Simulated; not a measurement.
A starting guess for CdSe:

```yaml
crystal:
  lattice:
    - [4.35979, 0.00000, 0.00000]
    - [-2.17989, 3.77568, 0.00000]
    - [0.00000, 0.00000, 7.14032]
  atoms:
    - { symbol: Cd, position: [0.66667, 0.33333, 0.00000] }
    - { symbol: Cd, position: [0.33333, 0.66667, 0.50000] }
    - { symbol: Se, position: [0.66667, 0.33333, 0.62520] }
    - { symbol: Se, position: [0.33333, 0.66667, 0.12520] }
```

Task: What pressure and largest force component does PBEsol in a plane-wave PAW code find here?

Result: -2.0 GPa and 0.01 eV/Å.

Task: Cell and atoms are relaxed under the start's symmetry. What changes?

Result: The volume shrinks by 4.2 % and the energy changes by -8 meV/atom; space group P6_3mc. Structure at the end of this first relaxation, on a coarse k-mesh:
```yaml
crystal:
  lattice:
    - [4.30292, 0.00000, 0.00000]
    - [-2.15146, 3.72644, 0.00000]
    - [0.00000, 0.00000, 7.01880]
  atoms:
    - { symbol: Cd, position: [0.66667, 0.33333, 0.00050] }
    - { symbol: Cd, position: [0.33333, 0.66667, 0.50050] }
    - { symbol: Se, position: [0.66667, 0.33333, 0.62470] }
    - { symbol: Se, position: [0.33333, 0.66667, 0.12470] }
```

The PBEsol relaxation kept the symmetry of its start.

Potentials: the later of the program's two PAW sets.
